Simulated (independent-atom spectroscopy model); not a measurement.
Electron backscattering and penetration of TbVO₃

Material: TbVO₃, density 7.563 g/cm³ (from a DFT-relaxed cell). Monte Carlo simulation with 6000 electron tracks, free-atom Dirac elastic cross sections and the Joy-Luo stopping power; no straggling, secondaries or channelling.

Beam tilt 60° from the normal.

```csv
beam (keV),backscatter coefficient,mean exit energy / beam energy,depth holding 99 % of tracks (nm),median deposition depth (nm),radius holding 90 % of exits (nm)
3,0.49,0.74,58,13,36
10,0.52,0.79,370,93,220
15,0.52,0.80,690,180,410
```

Run: 0.82 s of CPU time on 1 thread of Intel(R) Xeon(R) Processor @ 2.60GHz (shared host), peak memory 0.87 GiB.
